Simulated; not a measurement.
The relaxed structure here is a generated cell of ZnCu2SnS4: the first start was made by a random draw of sites in a space group, and the end was not matched to a known phase here, so it may be hypothetical. Known forms of ZnCu2SnS4 include space group No. 82.

The end point of a relaxation of ZnCu2SnS4. Space group Immm (No. 71). These are PBE (plane waves to 420 eV, PAW, scalar-relativistic) values and carry that method's errors.

```cif
data_Cu2S4SnZn
_chemical_formula_sum 'Cu2 S4 Sn1 Zn1'
_space_group_name_H-M_alt 'P 1'
_space_group_IT_number 1
_cell_length_a 7.78156
_cell_length_b 7.78156
_cell_length_c 7.78156
_cell_angle_alpha 138.527
_cell_angle_beta 137.751
_cell_angle_gamma 60.693
loop_
_space_group_symop_operation_xyz
  'x, y, z'
loop_
_atom_site_label
_atom_site_type_symbol
_atom_site_fract_x
_atom_site_fract_y
_atom_site_fract_z
_atom_site_occupancy
Cu1 Cu 0.17551 0.67551 0.50000 1
Cu2 Cu 0.82449 0.32449 0.50000 1
S1 S 0.66519 0.16519 0.50000 1
S2 S 0.33481 0.83481 0.50000 1
S3 S 0.50000 0.18620 0.68620 1
S4 S 0.50000 0.81380 0.31380 1
Sn1 Sn 0.00000 0.00000 0.00000 1
Zn1 Zn 0.00000 0.50000 0.50000 1
```

```yaml
volume_per_atom: 25.94 Å³
band_gap: no gap (metallic)
Density of states at the Fermi level: about 0.27 states/eV/atom (0.05 eV Fermi–Dirac broadening, 12×12×12 k-mesh)
shortest_distances: S–S 2.05 Å; Cu–S 2.14 Å; Cu–Zn 2.36 Å; Sn–Zn 2.76 Å
k-mesh: 12×12×12
```

Band energies at high-symmetry points (eV from the Fermi level; labels of this space group; no spin-orbit coupling), from −5 eV up to 4.1 eV:

```json
[
 {"point": "Γ", "energies": "-4.11 -3.25 -2.63 -2.49 -2.09 -1.96 -1.92 -1.82 -1.60 -1.51 -1.40 -1.39 -1.38 -1.35 -1.29 -1.15 -1.09 -0.57 -0.49 0.83 1.21 2.22 2.89 3.19 3.77"},
 {"point": "X", "energies": "-4.00 -3.30 -2.61 -2.40 -2.36 -2.03 -1.93 -1.79 -1.76 -1.74 -1.48 -1.46 -1.37 -1.34 -1.19 -0.95 -0.93 -0.78 -0.51 1.12 1.25 2.64 3.04 3.15"},
 {"point": "F2", "energies": "-4.50 -4.31 -2.80 -2.72 -2.57 -2.50 -2.16 -1.98 -1.83 -1.46 -1.44 -1.42 -1.41 -1.34 -0.98 -0.81 -0.70 -0.59 0.41 0.83 1.18 1.93 3.50 4.05"},
 {"point": "Σ0", "energies": "-4.50 -4.31 -2.80 -2.72 -2.57 -2.50 -2.16 -1.98 -1.83 -1.46 -1.44 -1.42 -1.41 -1.34 -0.98 -0.81 -0.70 -0.59 0.41 0.83 1.18 1.93 3.50 4.05"},
 {"point": "Y0", "energies": "-4.04 -3.72 -3.40 -3.08 -3.03 -2.42 -2.36 -1.96 -1.84 -1.66 -1.63 -1.44 -1.41 -1.38 -1.36 -1.23 -0.94 -0.53 -0.16 0.75 0.91 1.01 1.07 3.10 3.14 3.78 3.81"},
 {"point": "U0", "energies": "-4.04 -3.72 -3.40 -3.08 -3.03 -2.42 -2.36 -1.96 -1.84 -1.66 -1.63 -1.44 -1.41 -1.38 -1.36 -1.23 -0.94 -0.53 -0.16 0.75 0.91 1.01 1.07 3.10 3.14 3.78 3.81"},
 {"point": "R", "energies": "-4.38 -4.37 -3.31 -2.78 -2.56 -2.48 -2.18 -1.91 -1.64 -1.45 -1.44 -1.43 -1.42 -1.15 -1.13 -1.01 -0.55 0.26 0.34 0.71 0.90 1.08"},
 {"point": "W", "energies": "-4.27 -3.36 -2.95 -2.95 -2.46 -2.19 -1.86 -1.78 -1.60 -1.45 -1.42 -1.42 -1.41 -1.17 -1.02 -0.72 -0.69 0.02 0.39 0.74 0.90 0.94 1.46 3.88"}
]
```

The relaxed cell holds bonded S–S pairs (2.05 Å). The calculation was run without spin polarisation, so it can't show whether the cell would be magnetic.

The run could not lose the symmetry of its start: the end is stationary, and may be a saddle point rather than a minimum.
